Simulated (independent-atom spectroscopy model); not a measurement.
# MgMn₂Ag₂O₆: neutron scattering length density

Material: MgMn₂Ag₂O₆, density 5.572 g/cm³ (from a DFT-relaxed cell). Calculated from tabulated bound coherent scattering lengths (real part) and cross sections, with absorption scaled as 1/v; nuclear scattering only.

Wavelength 2.36 Å.

```
Scattering length density                                : 3.35 × 10⁻⁶ Å⁻²
Critical q                                               : 0.0130 Å⁻¹
Absorption coefficient                                   : 1.51 cm⁻¹
Incoherent coefficient                                   : 0.0153 cm⁻¹
N × coherent cross section (no crystal structure)        : 0.311 cm⁻¹
1/e length, absorption and incoherent                    : 6.54 mm
X-ray scattering length density at Cu Kα (rₑNΣf₁, Henke) : 43.2 × 10⁻⁶ Å⁻²
```
